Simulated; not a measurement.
V (bcc (W type), Im-3m) at seven volumes, plane-wave PAW PBEsol, scaled uniformly. One row is withheld.

```csv
V (Å³/atom),P (GPa)
11.780,22.21
12.168,?
12.556,6.37
12.945,0.00
13.333,-5.50
13.721,-10.26
14.110,-14.38
```

Task: Fit the shown pressures and predict the withheld one.

Result: P = (3/2)B₀(x^(7/2) − x^(5/2))[1 + (3/4)(B′ − 4)(x − 1)] with x = (V₀/V)^(2/3). Least squares on the six rows gives V₀ = 12.945 Å³/atom, B₀ = 197 GPa, B′ = 3.82. At V = 12.168, x = 1.0421 and P = 13.72 GPa. The run itself gave 13.72 GPa.

The cell was relaxed with PBEsol under the symmetry of its start. No spin polarisation was allowed.

Potentials: the earlier of the program's two PAW sets. The files were generated under PBE; for other functionals the program regenerates the frozen cores, and for LDA and PBEsol the local potential too.
